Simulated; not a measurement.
The relaxed structure here is a generated cell of WS2: the first start was made by placing the elements on the sites of a structure type, and the end was not matched to a known phase here, so it may be hypothetical. Known forms of WS2 include space group No. 194.

A relaxed structure of WS2. Space group C2 (No. 5). All values below come from PBE (plane waves to 420 eV, PAW, scalar-relativistic).

```cif
data_S8W4
_chemical_formula_sum 'S8 W4'
_space_group_name_H-M_alt 'C2'
_space_group_IT_number 5
_space_group_name_Hall 'C 2y'
_cell_length_a 10.28648
_cell_length_b 5.79995
_cell_length_c 5.41736
_cell_angle_alpha 90.000
_cell_angle_beta 111.490
_cell_angle_gamma 90.000
loop_
_space_group_symop_operation_xyz
  'x, y, z'
  '-x, y, -z'
  'x+1/2, y+1/2, z'
  '-x+1/2, y+1/2, -z'
loop_
_atom_site_label
_atom_site_type_symbol
_atom_site_symmetry_multiplicity
_atom_site_Wyckoff_symbol
_atom_site_fract_x
_atom_site_fract_y
_atom_site_fract_z
_atom_site_occupancy
S1 S 2 b 0.50000 0.58778 0.50000 1
S2 S 4 c 0.23949 0.14197 0.19356 1
S3 S 2 a 0.00000 0.57510 0.00000 1
W1 W 4 c 0.39980 0.39396 0.10747 1
```
(The calculation used a cell of 6 atoms; values per cell refer to that cell.)

```yaml
volume_per_atom: 25.06 Å³
band_gap: no gap (metallic)
Density of states at the Fermi level: about 0.43 states/eV/atom (0.05 eV Fermi–Dirac broadening, 10×10×9 k-mesh)
shortest_distances: S–W 2.25 Å; W–W 2.71 Å; S–S 3.24 Å
k-mesh: 10×10×9
```

Band energies at high-symmetry points (eV from the Fermi level; labels of this space group; no spin-orbit coupling), from −5 eV up to 2.1 eV:

| point | energies |
|---|---|
| Γ | -4.72 -4.61 -4.61 -4.20 -4.00 -3.45 -3.24 -2.50 -2.36 -1.92 -0.99 -0.64 -0.09 0.09 0.99 1.50 |
| C | -4.84 -4.72 -4.04 -3.68 -3.25 -3.19 -2.74 -2.27 -1.63 -1.19 0.02 0.63 1.02 1.10 1.81 1.96 |
| C2 | -4.84 -4.72 -4.04 -3.68 -3.25 -3.19 -2.74 -2.27 -1.63 -1.19 0.02 0.63 1.02 1.10 1.81 1.96 |
| Y2 | -4.98 -4.56 -3.95 -3.70 -3.37 -2.59 -2.54 -2.19 -1.44 -1.31 -0.43 0.63 1.07 1.08 1.90 1.95 |
| M2 | -4.97 -4.79 -4.57 -4.32 -3.74 -3.48 -2.81 -2.81 -2.19 -2.01 -1.19 -0.35 0.21 0.65 1.20 2.02 |
| D | -4.61 -4.61 -4.06 -3.68 -3.64 -3.19 -3.01 -2.39 -1.86 -1.22 -0.36 0.96 1.04 1.51 1.59 |
| D2 | -4.61 -4.61 -4.06 -3.68 -3.64 -3.19 -3.01 -2.39 -1.86 -1.22 -0.36 0.96 1.04 1.51 1.59 |
| A | -4.88 -4.57 -4.51 -3.46 -3.10 -3.00 -2.73 -2.44 -2.10 -1.21 -0.49 -0.46 0.87 1.48 1.71 1.95 |

These values come from a run without spin polarisation, so they don't show whether a magnetic state lies lower.

It was reached from a disturbed copy of a Fd-3m (No. 227) cell (AFLOW prototype A2B_cF24_227_c_a (C9, as in SiO2)), against which it lies -0.11 eV/atom.
